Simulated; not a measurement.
GePt:
```
CELL_PARAMETERS angstrom
      5.77469     0.00000     0.00000
      0.00000     3.72008     0.00000
      0.00000     0.00000     6.11011
ATOMIC_POSITIONS crystal
  Ge 0.81342 0.75000 0.58754
  Ge 0.18658 0.25000 0.41246
  Ge 0.68658 0.25000 0.08754
  Ge 0.31342 0.75000 0.91246
  Pt 0.00273 0.75000 0.19324
  Pt 0.99727 0.25000 0.80676
  Pt 0.49727 0.25000 0.69324
  Pt 0.50273 0.75000 0.30676
```

Relaxed with r²SCAN. Special points in fractions of this cell's reciprocal vectors: Γ (0.000, 0.000, 0.000); X (0.500, 0.000, 0.000); S (0.500, 0.500, 0.000); Y (0.000, 0.500, 0.000); Z (0.000, 0.000, 0.500); U (0.500, 0.000, 0.500); R (0.500, 0.500, 0.500); T (0.000, 0.500, 0.500).

Task: List the band energies nearest the Fermi level at these points for the unnamed program at the r²SCAN level (PAW).

Result: In eV from the Fermi level; about four levels below and three above (degenerate sets whole), none deeper than 8.9 eV; points with the same levels are listed once.

```json
[
 {"k": "Γ", "below": "-2.66 -1.59 -1.59 -1.08", "above": "0.67 1.00 3.04"},
 {"k": "X", "below": "-2.70 -2.70 -0.02 -0.02", "above": "1.28 1.28 2.46 2.46"},
 {"k": "S", "below": "-2.03 -2.03 -2.03 -2.03", "above": "0.60 0.60 0.60 0.60"},
 {"k": "Y", "below": "-1.73 -1.73 -0.21 -0.21", "above": "2.22 2.22 2.26 2.26"},
 {"k": "Z", "below": "-2.01 -2.01 -0.08 -0.08", "above": "1.03 1.03 2.05 2.05"},
 {"k": "U", "below": "-3.13 -3.13 -1.39 -1.39", "above": "0.68 0.68 1.86 1.86"},
 {"k": "R", "below": "-2.70 -2.70 -2.70 -2.70", "above": "2.56 2.56 2.56 2.56"},
 {"k": "T", "below": "-2.67 -2.67 -2.33 -2.33", "above": "0.43 0.43 1.13 1.13"}
]
```

Space group Pnma. Symmetry was held in the r²SCAN relaxation. No spin polarisation was allowed. Spin–orbit coupling is left out wherever it is not named.

Potentials: the later of the program's two PAW sets.
